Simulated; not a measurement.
Nb$_{2}$NTe$_{2}$:
```xyz
5
Lattice="3.4324 0.0000 0.0000 -1.7162 2.9726 0.0000 0.0000 0.0000 39.0000" Properties=species:S:1:pos:R:3 pbc="T T F"
Te     0.0000     1.9817    16.4280
Nb     1.7162     0.9909    18.4686
N      0.0000     0.0000    19.5000
Nb     0.0000     1.9817    20.5314
Te     1.7162     0.9909    22.5720
```
The layer is periodic in x and y and isolated along z.

In-plane strain on the r²SCAN+D4-relaxed layer, atoms relaxed; plane-wave PAW r²SCAN+D4. Strained cells keep their symmetry and size, so buckling under compression is not allowed; words on stability below refer to the unstrained layer.

```json
[
 {"strain x / y (%)": "-2 / -2", "ΔE (meV/atom)": "10.4", "tension xx (N/m)": "-4.33", "tension yy (N/m)": "-4.33", "thickness (Å)": "6.25", "work function (eV)": "4.11"},
 {"strain x / y (%)": "-1 / 0", "ΔE (meV/atom)": "?", "tension xx (N/m)": "?", "tension yy (N/m)": "?", "thickness (Å)": "?", "work function (eV)": "?"},
 {"strain x / y (%)": "0 / 0", "ΔE (meV/atom)": "0.0", "tension xx (N/m)": "0.00", "tension yy (N/m)": "0.00", "thickness (Å)": "6.14", "work function (eV)": "4.25"},
 {"strain x / y (%)": "1 / 0", "ΔE (meV/atom)": "?", "tension xx (N/m)": "?", "tension yy (N/m)": "?", "thickness (Å)": "?", "work function (eV)": "?"},
 {"strain x / y (%)": "2 / 2", "ΔE (meV/atom)": "9.9", "tension xx (N/m)": "3.80", "tension yy (N/m)": "3.80", "thickness (Å)": "6.04", "work function (eV)": "4.43"},
 {"strain x / y (%)": "4 / 4", "ΔE (meV/atom)": "38.9", "tension xx (N/m)": "7.12", "tension yy (N/m)": "7.12", "thickness (Å)": "5.94", "work function (eV)": "4.61"}
]
```

Task: Fill in the missing entries.

Result: 
- -1 / 0, ΔE (meV/atom): 1.0
- -1 / 0, tension xx (N/m): -1.68
- -1 / 0, tension yy (N/m): -0.46
- -1 / 0, thickness (Å): 6.17
- -1 / 0, work function (eV): 4.21
- 1 / 0, ΔE (meV/atom): 0.9
- 1 / 0, tension xx (N/m): 1.41
- 1 / 0, tension yy (N/m): 0.44
- 1 / 0, thickness (Å): 6.12
- 1 / 0, work function (eV): 4.30

Space group P-3m1 (M2XT2 MXene (fcc sites)-type). The layer was typed in or built on a layer type; whether it exists free-standing was not checked. Symmetry was held in the r²SCAN+D4 relaxation; whether a distortion lowers the energy is not shown. The workflow began spin-polarised and lost its moments. Spin–orbit coupling is left out wherever it is not named.

Potentials: the later of the program's two PAW sets.
